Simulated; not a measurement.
Input:

Input:
```yaml
crystal:
  lattice:
    - [-1.9771546637, 1.9771546637, 3.2870546006]
    - [1.9771546637, -1.9771546637, 3.2870546006]
    - [1.9771546637, 1.9771546637, -3.2870546006]
  atoms:
    - { symbol: La, position: [0.0, 0.0, 0.0] }
    - { symbol: C, position: [0.4020886516, 0.4020886516, 0.0] }
    - { symbol: C, position: [0.5979113484, 0.5979113484, 0.0] }
kpoints:
  mp_grid: { grid: [15, 15, 15] }
hamiltonian:
  xc: r2scan
  pseudopotentials: { kind: paw }
scf:
  occupations: { method: gaussian, width: 0.05 }
relax:
  f_tol: 0.01
  max_steps: 60
  cell: { stress_tol: 0.015 }
output: { eigenvalues: true }
```

Output (shortened):

```
Pseudopotential: La, paw, valence charge 11
Pseudopotential: C, paw, valence charge 4
Functional definition: r2SCAN
Crystal: 3 atoms, lattice volume = 51.398 Å³
Basis set: ecut = 500 eV, 1275 PW (Γ), exchange–correlation on 128×128×128 points (64 copies of the dense FFT grid, shifted against one another)
Bands: 14, of which v1, the nominal top of the filled ones, is band 10 counted from 1 (9 counted from 0)
Symmetry: 16 space group operations
Space group: I4/mmm (ITA 139), of the structure as read, at distance tolerance 3.7e-5 Å
k-points: 288 of 3375
SCF iter   1: F=—  HF=-6768.956270 eV  |F-HF|=—  |Δ(HF+E_count)|=         —  Δρ=8.85e-3  dr2=6.34e-2  dr2_τ=3.14e-1  ethr=1.77e-3  ⟨swp⟩=4.3  Hψ=20031  notcnv=0
preconditioner: auto → Kerker (q_TF=auto, 2.311 Å⁻¹)
SCF iter   2: F=—  HF=-6768.986383 eV  |F-HF|=—  |Δ(HF+E_count)|=   3.01e-2  Δρ=5.01e-3  dr2=1.77e-2  dr2_τ=5.73e-4  ethr=3.34e-4  ⟨swp⟩=2.6  Hψ=9797  notcnv=0  defer=113
SCF iter   3: F=—  HF=-6768.980739 eV  |F-HF|=—  |Δ(HF+E_count)|=   5.64e-3  Δρ=1.02e-3  dr2=3.64e-4  dr2_τ=2.65e-5  ethr=9.33e-5  ⟨swp⟩=3.3  Hψ=8519  notcnv=0  defer=121
SCF iter   4: F=—  HF=-6768.980886 eV  |F-HF|=—  |Δ(HF+E_count)|=   1.47e-4  Δρ=2.90e-4  dr2=5.01e-5  dr2_τ=1.35e-6  ethr=1.91e-6  ⟨swp⟩=2.3  Hψ=7940  notcnv=0  defer=115
SCF iter   5: F=—  HF=-6768.980897 eV  |F-HF|=—  |Δ(HF+E_count)|=   1.13e-5  Δρ=5.45e-5  dr2=1.06e-6  dr2_τ=6.12e-8  ethr=2.64e-7  ⟨swp⟩=2.0  Hψ=6412  notcnv=0  defer=112
SCF iter   6: F=-6768.980898 eV  HF=-6768.980898 eV  |F-HF|=1.89e-8  |Δ(HF+E_count)|=   1.06e-6  Δρ=9.25e-6  dr2=3.76e-8  dr2_τ=2.40e-9  ethr=5.26e-10  ⟨swp⟩=8.1  Hψ=23114  notcnv=0
SCF 1 converged in 6 iterations: F = -6768.980898 eV  dr2 = 3.76e-8
relax step   1: F+E_penalty+E_count = -6768.98089837 eV  Δ(F+E_penalty+E_count) = +0.000e0 eV  max|allowed force component| = 2.532e-2 eV/Å  Δτ_max = 0.0000 Å  P = -0.026 GPa  Ω = 51.398 Å³  (6 SCF iters, dr2 threshold 1.00e-7 eV, accepted)
Crystal: 3 atoms, lattice volume = 51.391 Å³
iter 1 solved again at ethr=1.07e-7 eV; its pass at ethr=3.10e-3 eV (dr2=2.02e-5 eV) is discarded
SCF iter   1: F=—  HF=-6768.980885 eV  |F-HF|=—  |Δ(HF+E_count)|=         —  Δρ=1.68e-4  dr2=1.87e-5  dr2_τ=1.19e-5  ethr=1.07e-7  ⟨swp⟩=2.1  Hψ=35434  notcnv=0
preconditioner: auto → Kerker (q_TF=auto, 2.311 Å⁻¹)
SCF iter   2: F=—  HF=-6768.980893 eV  |F-HF|=—  |Δ(HF+E_count)|=   8.50e-6  Δρ=9.36e-5  dr2=5.95e-6  dr2_τ=8.61e-8  ethr=9.85e-8  ⟨swp⟩=2.6  Hψ=6334  notcnv=0
SCF iter   3: F=—  HF=-6768.980891 eV  |F-HF|=—  |Δ(HF+E_count)|=   1.63e-6  Δρ=2.09e-5  dr2=2.93e-7  dr2_τ=1.32e-8  ethr=3.13e-8  ⟨swp⟩=2.0  Hψ=5320  notcnv=0
SCF iter   4: F=—  HF=-6768.980892 eV  |F-HF|=—  |Δ(HF+E_count)|=   1.36e-7  Δρ=8.81e-6  dr2=4.22e-8  dr2_τ=1.75e-9  ethr=2.11e-10  ⟨swp⟩=5.7  Hψ=18703  notcnv=0
SCF iter   5: F=-6768.980892 eV  HF=-6768.980892 eV  |F-HF|=7.32e-10  |Δ(HF+E_count)|=   1.67e-8  Δρ=1.79e-6  dr2=1.46e-9  dr2_τ=8.55e-11  ethr=2.11e-10  ⟨swp⟩=4.6  Hψ=16546  notcnv=0
SCF 2 converged in 5 iterations: F = -6768.980892 eV  dr2 = 1.46e-9
relax step   2: F+E_penalty+E_count = -6768.98089158 eV  Δ(F+E_penalty+E_count) = +6.784e-6 eV  max|allowed force component| = 2.619e-4 eV/Å  Δτ_max = 0.0006 Å  P = -0.024 GPa  Ω = 51.391 Å³  energy of the carried Pulay correction = +1.591e-6 eV  (5 SCF …
Crystal: 3 atoms, lattice volume = 51.392 Å³
iter 1 solved again at ethr=2.57e-8 eV; its pass at ethr=3.10e-3 eV (dr2=4.88e-6 eV) is discarded
SCF iter   1: F=—  HF=-6768.980905 eV  |F-HF|=—  |Δ(HF+E_count)|=         —  Δρ=9.01e-5  dr2=4.59e-6  dr2_τ=2.98e-6  ethr=2.57e-8  ⟨swp⟩=2.2  Hψ=35730  notcnv=0
preconditioner: auto → Kerker (q_TF=auto, 2.311 Å⁻¹)
SCF iter   2: F=—  HF=-6768.980910 eV  |F-HF|=—  |Δ(HF+E_count)|=   4.27e-6  Δρ=5.48e-5  dr2=1.71e-6  dr2_τ=2.11e-8  ethr=2.41e-8  ⟨swp⟩=2.2  Hψ=6631  notcnv=0
SCF iter   3: F=—  HF=-6768.980909 eV  |F-HF|=—  |Δ(HF+E_count)|=   6.39e-7  Δρ=1.14e-5  dr2=5.99e-8  dr2_τ=3.93e-9  ethr=9.02e-9  ⟨swp⟩=2.0  Hψ=5325  notcnv=0
SCF iter   4: F=—  HF=-6768.980909 eV  |F-HF|=—  |Δ(HF+E_count)|=   5.01e-8  Δρ=7.44e-6  dr2=2.09e-8  dr2_τ=6.27e-10  ethr=3.15e-10  ⟨swp⟩=2.3  Hψ=6063  notcnv=0
SCF iter   5: F=—  HF=-6768.980909 eV  |F-HF|=—  |Δ(HF+E_count)|=   1.77e-8  Δρ=1.16e-6  dr2=6.45e-10  dr2_τ=8.01e-11  ethr=1.10e-10  ⟨swp⟩=2.1  Hψ=6792  notcnv=0
SCF iter   6: F=—  HF=-6768.980909 eV  |F-HF|=—  |Δ(HF+E_count)|=  2.43e-10  Δρ=3.40e-7  dr2=4.98e-11  dr2_τ=1.31e-12  ethr=3.40e-12  ⟨swp⟩=2.4  Hψ=6097  notcnv=0
SCF iter   7: F=—  HF=-6768.980909 eV  |F-HF|=—  |Δ(HF+E_count)|=  5.00e-11  Δρ=7.02e-8  dr2=2.98e-12  dr2_τ=8.79e-14  ethr=1.00e-12  ⟨swp⟩=1.8  Hψ=5660  notcnv=0
SCF iter   8: F=-6768.980909 eV  HF=-6768.980909 eV  |F-HF|=2.73e-12  |Δ(HF+E_count)|=  4.55e-12  Δρ=2.47e-8  dr2=2.66e-13  dr2_τ=1.28e-14  ethr=1.00e-12  ⟨swp⟩=5.3  Hψ=16321  notcnv=0
SCF 3 converged in 8 iterations: F = -6768.980909 eV  dr2 = 2.66e-13
relax step   3: F+E_penalty+E_count = -6768.98090906 eV  Δ(F+E_penalty+E_count) = -1.070e-5 eV  max|allowed force component| = 5.300e-4 eV/Å  Δτ_max = 0.0003 Å  P = +0.000 GPa  Ω = 51.392 Å³  energy of the carried Pulay correction = +1.358e-6 eV  (8 SCF iters, accepted)
Crystal: 3 atoms, lattice volume = 51.392 Å³
iter 1 solved again at ethr=1.19e-7 eV; its pass at ethr=3.10e-3 eV (dr2=2.26e-5 eV) is discarded
SCF iter   1: F=—  HF=-6768.980909 eV  |F-HF|=—  |Δ(HF+E_count)|=         —  Δρ=6.44e-7  dr2=1.06e-10  dr2_τ=5.08e-11  ethr=1.19e-7  ⟨swp⟩=3.9  Hψ=32863  notcnv=0
preconditioner: auto → Kerker (q_TF=auto, 2.311 Å⁻¹)
SCF iter   2: F=—  HF=-6768.980908 eV  |F-HF|=—  |Δ(HF+E_count)|=   4.94e-7  Δρ=3.54e-7  dr2=3.26e-11  dr2_τ=1.85e-11  ethr=1.00e-12  ⟨swp⟩=4.0  Hψ=10580  notcnv=0
SCF iter   3: F=—  HF=-6768.980908 eV  |F-HF|=—  |Δ(HF+E_count)|=  2.73e-12  Δρ=2.39e-7  dr2=1.20e-11  dr2_τ=3.02e-12  ethr=1.00e-12  ⟨swp⟩=1.0  Hψ=4032  notcnv=0
SCF iter   4: F=-6768.980908 eV  HF=-6768.980908 eV  |F-HF|=1.82e-12  |Δ(HF+E_count)|=  9.09e-12  Δρ=2.75e-8  dr2=1.61e-13  dr2_τ=3.84e-14  ethr=1.00e-12  ⟨swp⟩=5.0  Hψ=18776  notcnv=0
SCF 4 converged in 4 iterations: F = -6768.980908 eV  dr2 = 1.61e-13
relax step   4: F+E_penalty+E_count = -6768.98090825 eV  Δ(F+E_penalty+E_count) = +8.097e-7 eV  max|allowed force component| = 5.311e-4 eV/Å  Δτ_max = 0.0000 Å  P = +0.000 GPa  Ω = 51.392 Å³  stress off target by 3.22e-4 GPa  SCF on the basis re-selected at …
basis re-selected at this cell: Δ(F+E_penalty+E_count) = +8.097e-7 eV, ΔP = +0.000 GPa vs the last step
the relaxation is at rest under the 16 symmetry operations that the run kept from its start: a minimum is not shown …
SCF converged after 4 iterations
Stability not checked: this state was not tested for a lower state beside it, because too few of the mixer's solves of this state at the end of the SCF gave a …
Free energy (F): -6768.980908 eV
Harris-Foulkes:  -6768.980908 eV  (|F-HF|=1.82e-12)
Internal energy: -6768.979593 eV  (E = F + TS)
E sigma→0 (E₀):  -6768.980251 eV
Entropy (-TS):   -0.001315 eV (-0.438 meV/atom)
Fermi energy:    10.528697 eV
--- Per-component energies (eV) ---
  E_band       = -40.054330
  E_kinetic    = 365.036553
  E_local      = -514.962133  (includes V_loc(G=0)·N_el)
  E_nonlocal   = 149.360052
  E_hartree    = 155.093473
  E_xc         = -225.738425
  E_vxc        = -289.077897  (∫ρ·V_xc dr)
  E_paw        = -5638.836174  (= ΣΔE_a)
  E_vpaw       = -75.567752  (= ΣTr[D̂ρ^β])
  E_aug_tail   = 0.000007  (compensation charges beyond the density's cutoff)
  E_vtau       = 14.969898  (kinetic-family band-sum trace: ∫τ·v_τ [+ j·A + Jᵃ·Aᵃ] dr)
  E_ewald      = -1058.951911
  E_core_change = 0.018965  (= ΣΔE_core)
  E_smearing   = -0.001315  (= −TS)
  E_closure    =  0.000000  (closes the sum)
  Σ components = -6768.980908   (vs F -6768.980908, Δ=0.00e0)
  [band-id]    e_kinetic+e_local+e_nonlocal+2·e_hartree+e_vxc+e_vpaw+e_augmentation_tail+e_vtau = -40.054327   (vs E_band -40.054330, Δ=3.00e-6)
--- Forces (eV/Å), atoms counted from 1 ---
  atom   1  La     0.00000000     0.00000000     0.00000000
  atom   2  C      0.00000000     0.00000000     0.00053107
  atom   3  C      0.00000000     0.00000000    -0.00053107
  max |Σ_I F_I| component: 2.78e-17 eV/Å
--- Stress (GPa, compression-positive) ---
        0.000322       0.000000       0.000000
        0.000000       0.000322       0.000000
        0.000000       0.000000       0.000283
  P = ⅓ Tr σ = 0.0003 GPa (0.003 kbar)
--- Band table (eV; the first three rows and the last of 288) ---
  k-point 0: bands = ["-23.3054", "-6.4132", "-6.4132", "-6.2544", "-5.3697", "4.8931", "5.3365", "6.9602", "6.9602", "10.3749", "10.3749", "11.1587", "12.5793", "13.2099"]
  k-point 1: bands = ["-23.3002", "-6.6040", "-6.4325", "-6.2638", "-5.1535", "4.8571", "5.3524", "6.7150", "6.9384", "10.2154", "10.5658", "11.3283", "12.6604", "13.2197"]
  k-point 2: bands = ["-23.2855", "-6.9229", "-6.4868", "-6.2905", "-4.7873", "4.7760", "5.3646", "6.2664", "6.8960", "9.8347", "11.0841", "11.7722", "12.8258", "13.1213"]
  k-point 287: bands = ["-23.2406", "-6.9626", "-6.6657", "-6.5628", "-5.1955", "4.4117", "6.6642", "6.7021", "7.3904", "10.0020", "12.9598", "12.9871", "13.0535", "13.0611"]
--- Relaxed structure (3 steps of the walk, 2 accepted, 1 SCFs on fresh bases) ---
  F+E_penalty+E_count = -6768.98090825 eV   max|allowed force component| = 5.311e-4 eV/Å   (the final SCF, on the basis selected at the relaxed cell)
  cell:  # Å, volume = 51.3923 Å³
    - [-1.9768120274545318, 1.9768120274545318, 3.2878134180559804]
    - [1.9768120274545318, -1.9768120274545318, 3.2878134180559804]
    - [1.9768120274545318, 1.9768120274545318, -3.2878134180559804]
  atoms:
    - { symbol: La, position: [0.0, 0.0, 0.0] }
    - { symbol: C, position: [0.40213812582420555, 0.40213812582420555, 0.0] }
    - { symbol: C, position: [0.5978618741757946, 0.5978618741757946, 0.0] }
```

Cost: about 40 core-seconds (a rough figure) on shared cores.

The first step of the workflow began from a Materials Project structure, measured or hypothetical; the Crystallography Open Database files this formula in space group No. 139, but the cells were not matched. Whether it is the stable phase at ambient conditions was not checked. The r²SCAN relaxation kept the symmetry of its start; its stability against distortions is not shown here. Spin–orbit coupling is left out wherever it is not named.

Potentials: the later of the program's two PAW sets.

The program is a plane-wave DFT code.
